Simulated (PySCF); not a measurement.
A molecule has these computed properties:

* **dipole moment (PBE/def2-TZVPD, PySCF; gas phase, geometry PBE0-D3(BJ)/def2-TZVP)**: 2.03 D
* **mean static polarisability (PBE/def2-TZVPD, PySCF; gas phase, geometry B3LYP-D3(BJ)/def2-TZVP)**: 79.1 bohr³
* **dipole moment (M06-2X/def2-TZVPD, PySCF; gas phase, geometry PBE0-D3(BJ)/def2-TZVP)**: 2.50 D
* **dipole moment (B3LYP/def2-TZVPD, PySCF; gas phase, geometry PBE0-D3(BJ)/def2-TZVP)**: 2.16 D
* **dipole moment (B3LYP/def2-TZVPD, PySCF; gas phase, geometry B3LYP-D3(BJ)/def2-TZVP)**: 2.29 D
* **mean static polarisability (M06-2X/def2-TZVPD, PySCF; gas phase, geometry PBE0-D3(BJ)/def2-TZVP)**: 78.0 bohr³
* **mean static polarisability (B3LYP/def2-TZVPD, PySCF; gas phase, geometry B3LYP-D3(BJ)/def2-TZVP)**: 79.4 bohr³
* **dipole moment (PBE/def2-TZVPD, PySCF; gas phase, geometry B3LYP-D3(BJ)/def2-TZVP)**: 2.18 D
* **mean static polarisability (PBE/def2-TZVPD, PySCF; gas phase, geometry PBE0-D3(BJ)/def2-TZVP)**: 77.8 bohr³

Task: Which substance is it?
A) HgI2 (SMILES [I][Hg][I])
B) Cl2Hg (SMILES [Cl][Hg][Cl])
C) HgI (SMILES [I][Hg], multiplicity 2)
D) ClHg (SMILES [Cl][Hg], multiplicity 2)

Result: C, HgI (SMILES [I][Hg], multiplicity 2). The others differ: Cl2Hg (SMILES [Cl][Hg][Cl]) has dipole moment 0.00 D (M06-2X/def2-TZVPD, PySCF; gas phase, geometry B3LYP-D3(BJ)/def2-TZVP) and mean static polarisability 60.9 bohr³ (M06-2X/def2-TZVPD, PySCF; gas phase, geometry B3LYP-D3(BJ)/def2-TZVP); HgI2 (SMILES [I][Hg][I]) has dipole moment 0.00 D (M06-2X/def2-TZVPD, PySCF; gas phase, geometry PBE0-D3(BJ)/def2-SVP) and mean static polarisability 112 bohr³ (M06-2X/def2-TZVPD, PySCF; gas phase, geometry PBE0-D3(BJ)/def2-SVP); ClHg (SMILES [Cl][Hg], multiplicity 2) has mean static polarisability 53.7 bohr³ (B3LYP/def2-TZVPD, PySCF; gas phase, geometry B3LYP-D3(BJ)/def2-TZVPD) and mean static polarisability 53.2 bohr³ (M06-2X/def2-TZVPD, PySCF; gas phase, geometry B3LYP-D3(BJ)/def2-TZVPD).
